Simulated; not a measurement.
Ga₂Mo:
```
Ga2Mo
1.0
    0.00000     4.19908     4.43159
    2.50109     0.00000     4.43159
    2.50109     4.19908     0.00000
Ga Mo
4 2
Direct
  0.08224   0.41776   0.08224
  0.41776   0.08224   0.41776
  0.16776   0.83224   0.16776
  0.83224   0.16776   0.83224
  0.75000   0.75000   0.75000
  0.50000   0.50000   0.50000
```

Relaxed with PBE. Special points in fractions of this cell's reciprocal vectors: Γ (0.000, 0.000, 0.000); Y (0.500, 0.000, 0.500); T (1.000, 0.500, 0.500); Z (0.500, 0.500, 0.000); Σ0 (0.000, 0.418, 0.418); U0 (1.000, 0.582, 0.582); C0 (0.500, 0.241, 0.741); A0 (0.500, 0.759, 0.259); L (0.500, 0.500, 0.500).

Question: List the band energies nearest the Fermi level at these points for plane-wave PAW PBE.

Answer: In eV from the Fermi level; about four levels below and three above (degenerate sets whole), none deeper than 8.9 eV; points with the same levels are listed once.

| k | below | above |
|---|---|---|
| Γ | -1.57 -1.52 -0.64 -0.36 | 0.63 1.04 3.37 |
| Y | -1.46 -1.46 -0.84 -0.84 | 0.83 0.83 3.35 3.35 |
| T | -1.16 -1.16 -0.68 -0.68 | 0.68 0.68 2.17 2.17 |
| Z | -1.53 -1.53 -0.27 -0.27 | 0.57 0.57 3.86 3.86 |
| Σ0 | -0.94 -0.77 -0.41 -0.36 | 0.48 0.62 2.13 |
| C0 | -1.35 -1.35 -0.52 -0.52 | 1.07 1.07 2.98 2.98 |
| L | -1.27 -0.83 -0.61 -0.20 | 0.92 1.18 2.19 |

Space group Fddd. The start of the workflow was typed in or built on a structure type; neither database checked (COD, Materials Project) lists it. Its standing as an ambient phase is unchecked. Symmetry was held in the PBE relaxation; its stability against distortions is not shown here. The run is not spin-polarised. Spin–orbit coupling is left out wherever it is not named.

Potentials: the earlier of the program's two PAW sets.
